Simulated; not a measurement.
Consider the following.

SiOs:
```
SiOs
1.0
    4.74284     0.00000     0.00000
    0.00000     4.74284     0.00000
    0.00000     0.00000     4.74284
Si Os
4 4
Direct
  0.16335   0.33665   0.66335
  0.33665   0.66335   0.16335
  0.66335   0.16335   0.33665
  0.83665   0.83665   0.83665
  0.87410   0.62590   0.37410
  0.62590   0.37410   0.87410
  0.37410   0.87410   0.62590
  0.12590   0.12590   0.12590
```

This is the PBEsol-relaxed structure. Cartesian axes are those of the cell as given.

Task: All from the unnamed program at the PBEsol level (PAW), unless another level is named. Predict the smallest direct gap on the standard path.

Result: 0.56 eV.

Task: What about the band gap?

Result: 0.49 eV (indirect).

Task: Next, the electron effective mass?

Result: 0.68, 3.3, 3.5 mₑ (principal values).

Task: Predict the conduction-band minimum.

Result: off the standard path, at k = (0.000, -0.094, 0.391) in fractions of the reciprocal vectors.

Space group P2_13. The first step of the workflow began from a Materials Project structure, measured or hypothetical; the Crystallography Open Database files this formula in space group No. 198, but the cells were not matched. Its standing as an ambient phase is unchecked. The PBEsol relaxation kept the symmetry of its start; its stability against distortions is not shown here. The run is not spin-polarised. Spin–orbit coupling is left out wherever it is not named.

Potentials: the later of the program's two PAW sets.
